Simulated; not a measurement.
## Zr3Ti and its competing phases

All numbers below come from DFT PBE, scalar-relativistic, plane waves, PAW. All cells share a 420 eV cutoff and Γ-centred k meshes spaced at most about 0.3 Å⁻¹ (about 0.25 or finer for metals, 2π included). No spin polarisation.

The zero of energy is the elements' standard structures at the same level; no fitted shifts are applied.

These are static total energies at zero pressure.

The competitors are the elements and 3 reference phases of this chemical system (from databases or known types: ZrTi, ZrTi2, ZrTi3), relaxed at the same level; other known phases may be missing.

The candidate was reached from: Cu3Au (L1_2) type (Pm-3m).

```cif
data_structure
_symmetry_space_group_name_H-M 'P 1'
_symmetry_Int_Tables_number 1
_cell_length_a 4.4331
_cell_length_b 4.4331
_cell_length_c 4.4331
_cell_angle_alpha 90.000
_cell_angle_beta 90.000
_cell_angle_gamma 90.000
_cell_volume 87.12
loop_
_atom_site_label
_atom_site_type_symbol
_atom_site_fract_x
_atom_site_fract_y
_atom_site_fract_z
_atom_site_occupancy
Zr1 Zr 0.00000 0.50000 0.50000 1
Zr2 Zr 0.50000 0.00000 0.50000 1
Zr3 Zr 0.50000 0.50000 0.00000 1
Ti1 Ti 0.00000 0.00000 0.00000 1
```

Question: Where does it stand against these competitors?

Answer: Not stable. Its formation energy is 0.072 eV/atom. The lowest competing mixture at this composition is this:

| phase | space group | source | share of atoms | ΔE_f (eV/atom) |
| --- | --- | --- | --- | --- |
| Zr | - | element | 0.7500 | -0.0009 |
| Ti | - | element | 0.2500 | -0.0055 |

The lowest database cells of Zr (-0.0009) and Ti (-0.0055) lie slightly below the reference, hence the non-zero entries.

The mixture lies at -0.002 eV/atom, and the candidate lies 74 meV/atom above it. The candidate matches no cell in the subsets of the Crystallography Open Database and the Materials Project at hand. It is metastable at best. Whether it is a true minimum wasn't tested by phonons. It has the Cu3Au (L1_2) type.
